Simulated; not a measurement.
FeH (rock salt, space group No. 225), plane-wave PAW PBE, all energies at zero smearing, with the estimated change up to a 700 eV cutoff added, with one set of potentials and settings (totals compare only within such a set). Cell of 2 atoms (1 Fe, 1 H): -4496.315 eV.

```
element                             reference phase  E (eV/atom)
-------  ------------------------------------------  -----------
Fe       Im-3m, 1 atoms in the cell, spin-polarised   -4480.4888
H                         Cmce, 4 atoms in the cell     -15.8838
```

Formation energy per atom, worked out: (-4496.315 − 1×(-4480.4888) − 1×(-15.8838))/2 = 0.029 eV/atom (3 kJ per mol of atoms), at 0 K, without zero-point energy or fitted corrections.

Space group Fm-3m (rock salt). The first step of the workflow began from a Materials Project structure, measured or hypothetical; the Crystallography Open Database copy checked does not list it. Its standing as an ambient phase is unchecked. The cell was relaxed with PBE under the symmetry of its start; whether a distortion lowers the energy is not shown. Magnetic state: ferromagnetic, chosen from 3 collinear starts compared on coarse meshes (ties went to the first, and starts can fall back to one state), not a proven ground state. The references are the lowest solids computed at this level, not always the standard phases (solids in place of the gases).

Potentials: the later of the program's two PAW sets.
